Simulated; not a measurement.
AlN (rock salt, Fm-3m) under volume change, PBEsol in a plane-wave PAW code, scaled uniformly.

```csv
V (Å³/atom),E − E(relaxed) (meV/atom),P (GPa),gap on the k-mesh (eV)
7.530,64.2,29.84,4.96
7.778,27.1,18.38,5.02
8.026,6.4,8.50,4.84
8.275,0.0,0.00,4.55
8.523,5.8,-7.33,4.27
8.771,22.2,-13.64,4.00
9.019,47.6,-19.07,3.76
```

Problem. What does a third-order Birch–Murnaghan fit give for V₀, B₀ and B′?

Solution. V₀ = 8.27 Å³/atom, B₀ = 263 GPa, B′ = 4.0.

This is a known high-pressure phase of the composition, relaxed here at zero pressure and then scaled, all without temperature effects. The PBEsol relaxation kept the symmetry of its start; whether a distortion lowers the energy is not shown.

Potentials: the later of the program's two PAW sets.
